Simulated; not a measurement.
# Is this ScSiS4 stable against decomposition?

Level of theory: DFT PBE, scalar-relativistic, plane waves, PAW. All cells share a 420 eV cutoff and Γ-centred k meshes spaced at most about 0.3 Å⁻¹ (about 0.25 or finer for metals, 2π included). No spin polarisation.

Energies over the elements count from the elements' standard structures at the same level, with no fitted energy shifts.

All energies are static (0 K, no zero-point motion). Weakly bound directions are ill-defined at this level, which has no dispersion term (SiS2 Ibam). In ScSiS4 P6/mmm an odd number of electrons in the primitive cell allows no gap without spin; a larger cell or a magnetic state could open one. A magnetic state wasn't ruled out in cells without spin, among them ScSiS4 P6/mmm. The reference form of S is held partly by dispersion forces, which this level lacks.

The competitors are the elements and 7 reference phases of this chemical system (from databases or known types: Sc2S3, Sc5Si3, ScS, ScSi, ScSi2, SiS2, SiS4), relaxed at the same level; other known phases may be missing.

The candidate was reached from: random cell.

```cif
data_structure
_symmetry_space_group_name_H-M 'P6/mmm'
_symmetry_Int_Tables_number 191
_cell_length_a 4.5911
_cell_length_b 4.5911
_cell_length_c 9.8457
_cell_angle_alpha 90.000
_cell_angle_beta 90.000
_cell_angle_gamma 120.000
_cell_volume 179.73
loop_
_atom_site_label
_atom_site_type_symbol
_atom_site_symmetry_multiplicity
_atom_site_Wyckoff_symbol
_atom_site_fract_x
_atom_site_fract_y
_atom_site_fract_z
_atom_site_occupancy
Sc1 Sc 1 b 0.00000 0.00000 0.50000 1
Si1 Si 1 a 0.00000 0.00000 0.00000 1
S1 S 2 d 0.33333 0.66667 0.50000 1
S2 S 2 e 0.00000 0.00000 0.19737 1
```

Task: Into what would it decompose?

Result: Its formation energy is -0.247 eV/atom. The lowest competing mixture at this composition is this:

```
phase    space group             source  share of atoms  ΔE_f (eV/atom)
    S              -            element          0.0833         -0.0011
Sc2S3  Fddd (No. 70)  Materials Project          0.4167          -1.936
 SiS2  Ibam (No. 72)  Materials Project          0.5000          -0.683
```

The lowest database cell of S (-0.0011) lies slightly below the reference, hence the non-zero entry.

The mixture lies at -1.148 eV/atom, and the candidate lies 0.90 eV/atom above it. The candidate matches no cell in the subsets of the Crystallography Open Database and the Materials Project at hand. The margin is far too high for a likely synthesis.
